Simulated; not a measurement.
According to plane-wave PAW PBEsol, C in the tetragonal phase (P4_2/mmc; C on 2e, C on 4i) relaxes to a = 2.582 Å, c = 5.969 Å. C on 2e has 4 nearest neighbours from 1.53 Å (tetrahedral).

Electronic character: metallic (no gap).

An equation-of-state fit gives a bulk modulus of 332 GPa. The relaxed-ion elastic constants in GPa are C11 = 732, C12 = 51.9, C13 = 105, C33 = 1170, C44 = 77.1, C66 = 67.4. The elastic constants imply a Debye temperature near 1270 K. The highest mode at Γ lies at 1659 cm⁻¹.

The start of the workflow was typed in or built on a structure type; neither database checked (COD, Materials Project) lists it. It is not the phase usual at ambient conditions (space group No. 194, 227). The PBEsol relaxation kept the symmetry of its start; of distortions, only those at the zone centre were tested. As this level gives no gap, shear constants depend on the k-mesh and smearing (Fermi–Dirac, 0.1 eV here). As this level gives no gap, phonon frequencies hold no LO–TO term and depend on the k-mesh and smearing (Fermi–Dirac, 0.1 eV here).

Potentials: the earlier of the program's two PAW sets. The files were generated under PBE; for other functionals the program regenerates the frozen cores, and for LDA and PBEsol the local potential too.
